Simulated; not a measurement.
Computed minus measured lattice constant a (%) for the class «halides», with measured values taken at low temperature; static-lattice DFT (plane waves, PAW), no fitted corrections.

The last column compares like with like; the sets of the other columns can differ by functional.

```csv
functional,phases,mean,median,mean absolute,10th percentile,90th percentile,share above zero (%),"mean absolute, this / PBE on shared phases (number)"
PBE,8,1.9,2.1,1.9,0.7,2.7,100,–
PBEsol,8,-0.3,-0.1,0.5,-1.3,0.2,38,0.5 / 1.9 (8)
LDA,8,-2.7,-2.7,2.7,-3.1,-2.3,0,2.7 / 1.9 (8)
HSE06,8,1.4,1.4,1.4,0.6,2.0,100,1.4 / 1.9 (8)
```

PBE: Some cases that may be named, with their rank among the 8 from the lowest: CuCl, zinc blende 0.3 % (rank 1); LiBr, rock salt 0.9 % (rank 2); KF, rock salt 2.1 % (rank 4); KCl, rock salt 2.1 % (rank 5); RbCl, rock salt 2.6 % (rank 7); RbBr, rock salt 2.9 % (rank 8).

Main sources of the measured values: Klaus Doll, Hermann Stoll, Physical review. B, Condensed matter (1998), arXiv:cond-mat/9801031 (5); Klaus Doll, Hermann Stoll, Physical review. B, Condensed matter (1997), arXiv:cond-mat/9707218 (2); arXiv:1206.3780 (1). Thermal and zero-point effects are part of the differences unless removed. Counted is every phase computed here with the space group of the measured one (and its sites, where the table gives them), a cell at rest and a checked measured value, whatever its miss; left out are measured values whose sources disagree or whose phase is assumed, solids of gases (flat energy surfaces), α-Mn (its cell cannot hold its order), one run of grey As with plain r²SCAN (listed as faulty; its layers came apart, a miss of about +30 % in volume), phases set aside for tests, runs that warned of a lower state, left its symmetry open or disagreed on a gap between mesh and path, and filed cells over 0.3 eV/atom above the elements; 22 phases of this class that reached the table have a measured value on another basis or fall under these rules. The largest misses, which weigh on the means more than on the medians, may be other minima, other states or faults of the measured value.

All cells were relaxed under the symmetry of their starts (and spin orders); stability against distortions was not tested throughout. Named crystals with no word on spin ran without spin polarisation. Scalar-relativistic: spin–orbit coupling is off unless named, which matters more the heavier the elements.

Potentials: the later of the program's two PAW sets.

The program is a plane-wave DFT code.
